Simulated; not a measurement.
## MgCdSe2 and its competing phases

The calculation used an electronic-structure code, DFT PBE, scalar-relativistic, plane waves, PAW. Settings: cutoff 420 eV, Γ-centred meshes spaced at most about 0.3 Å⁻¹ (2π included), Gaussian smearing. No spin polarisation.

The zero of energy is the elements' standard structures at the same level; no fitted shifts are applied.

All energies are static (0 K, no zero-point motion). The reference form of Se is held partly by dispersion forces, which this level lacks.

The competitors are the elements and 12 reference phases of this chemical system (from databases or known types, among them CdSe, CdSe2, Mg15Cd, Mg2Cd, Mg3Cd, Mg5Cd, MgCd, MgCd2), relaxed at the same level; other known phases may be missing.

The candidate was reached from: Mg and Cd ordered on wurtzite sites.

```
Mg Cd Se
1.0
     4.32110    0.00000    0.00000
    -2.16055    3.74218    0.00000
     0.00000    0.00000    7.00892
Mg Cd Se
1 1 2
Direct
  0.33333 0.66667 0.99609
  0.66667 0.33333 0.50263
  0.66667 0.33333 0.88519
  0.33333 0.66667 0.36781
```

The lowest competing mixture at this composition:

```tsv
phase	space group	source	share of atoms	ΔE_f (eV/atom)
CdSe	F-43m (No. 216)	Materials Project	0.5000	-0.633
MgSe	P6_3mc (No. 186)	Materials Project	0.5000	-1.261
```

Problem. What are the hull's energy here, the candidate's formation energy and its margin?

Solution. The hull lies at -0.947 eV/atom, the weighted sum of the last column. The candidate has -0.941 eV/atom, which is 6 meV/atom above it. The candidate matches no cell in the subsets of the Crystallography Open Database and the Materials Project at hand. Such a margin is small enough for a metastable phase. Whether it is a true minimum wasn't tested by phonons.
